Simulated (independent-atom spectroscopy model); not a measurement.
**X-ray reflectivity of MgF₂ / Al₂O₃ / Si**

Calculated: specular X-ray reflectivity by Parratt recursion with Névot-Croce roughness and Henke factors; no beam divergence or background; θ is the grazing angle of incidence, not 2θ. Photon energy 8047.8 eV; layers from the top.

| layer | density (g/cm³) | thickness (nm) | roughness of its top (nm) |
| --- | --- | --- | --- |
| MgF₂ | 3.08 | 4.2 | 0.96 |
| Al₂O₃ | 3.57 | 1.82 | 0.51 |
| Si | 2.33 | substrate | 0.35 |

```csv
θ (°),log₁₀ R
0.1,0.00
0.15,-0.01
0.2,-0.02
0.25,-0.57
0.3,-0.99
0.35,-1.32
0.4,-1.61
0.45,-1.91
0.5,-2.22
0.55,-2.56
0.6,-2.95
0.65,-3.45
0.7,-4.12
0.75,-4.64
0.8,-4.22
0.85,-3.94
0.9,-3.81
0.95,-3.76
1,-3.78
1.05,-3.83
1.1,-3.93
1.15,-4.05
1.2,-4.21
1.25,-4.40
1.3,-4.62
1.35,-4.87
1.4,-5.12
1.45,-5.34
1.5,-5.46
1.55,-5.49
1.6,-5.48
1.65,-5.47
1.7,-5.49
1.75,-5.53
1.8,-5.60
1.85,-5.69
1.9,-5.80
1.95,-5.92
2,-6.06
2.05,-6.19
2.1,-6.32
2.15,-6.43
2.2,-6.52
2.25,-6.59
2.3,-6.65
2.35,-6.70
2.4,-6.74
2.45,-6.79
2.5,-6.84
2.55,-6.88
2.6,-6.93
2.65,-6.98
2.7,-7.02
2.75,-7.07
2.8,-7.11
2.85,-7.15
2.9,-7.20
2.95,-7.24
3,-7.28
3.05,-7.33
```

The reflectivity stays below one half from 0.25° on. Away from its ends the grid shows 1 minimum deeper than 0.02 in log₁₀ R, and log₁₀ R is -7.3 at 3.05°.
